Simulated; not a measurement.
## CsSnBr3 (cubic perovskite): scan of one atom of the cell

Starting cell, CsSnBr3 (cubic perovskite):

```yaml
crystal:
  lattice:
    - [5.82884, 0.00000, 0.00000]
    - [0.00000, 5.82884, 0.00000]
    - [0.00000, 0.00000, 5.82884]
  atoms:
    - { symbol: Cs, position: [0.00000, 0.00000, 0.00000] }
    - { symbol: Sn, position: [0.50000, 0.50000, 0.50000] }
    - { symbol: Br, position: [0.00000, 0.50000, 0.50000] }
    - { symbol: Br, position: [0.50000, 0.50000, 0.00000] }
    - { symbol: Br, position: [0.50000, 0.00000, 0.50000] }
```

In each cell atom 2 (Sn, nearest neighbour Br at 2.914 Å; its periodic images, 5.8 Å or more away, move with it) moves by s·(-1.000, 0.000, 0.000) (towards the nearest neighbour), the rest being held.

All values below come from r2SCAN (plane waves to 500 eV, PAW, scalar-relativistic). k mesh 5×5×5 (Γ-centred), Fermi-Dirac smearing 0.05 eV. E stands for the smeared free energy. Stress and pressure are positive under compression. F∥ is the force on the atom along that direction. On this mesh the relaxed cell isn't quite at rest: it carries a pressure of -0.1 GPa (compression positive) at the zero of the scan. The mesh misses the point R, where the band edges lie, so the small energies and the force constant may shift on a denser mesh or one that holds R. The cubic perovskite is a known phase of CsSnBr3, found near room temperature and above; the cell here is a computed one, built on that prototype. CsSnBr3 was relaxed with its symmetry unable to fall. ΔE is measured from the undisplaced structure.

```tsv
s (Å)	ΔE (meV/cell)	P (GPa)	F∥ (eV/Å)
-0.290	67.3	0.43	0.718
-0.232	34.5	0.23	0.431
-0.174	15.6	0.08	0.236
-0.116	5.7	-0.02	0.115
-0.058	1.2	-0.09	0.044
0.000	0.0	-0.11	0.000
0.058	1.2	-0.09	-0.044
0.116	5.7	-0.02	-0.115
0.174	15.6	0.08	-0.236
0.232	34.5	0.23	-0.431
0.290	67.3	0.43	-0.718
```

Summary:

```
Item                                                                                                                                                    Value
--------------------------------------------------------  ---------------------------------------------------------------------------------------------------
Energy at s = 0.290 Å                                                                                                                           67.3 meV/cell
Force along the line at s = -0.290 Å                                                                                                               0.718 eV/Å
Symmetry of the curve                                                                                                           even: the same for both signs
Shape of the curve                                                                             a single well with its minimum at or next to zero displacement
Force constant k = d²E/ds² at s = 0 (finite differences)                                                                                           0.69 eV/Å²
Harmonic estimate at the end of the scan                  ½ks² = 29.1 meV/cell against the computed 67.3 meV/cell, so the well is stiffer than harmonic there
```

(A displaced cell: forces are minus the slopes of the energy, force constants its curvatures, and phonons follow from these.)
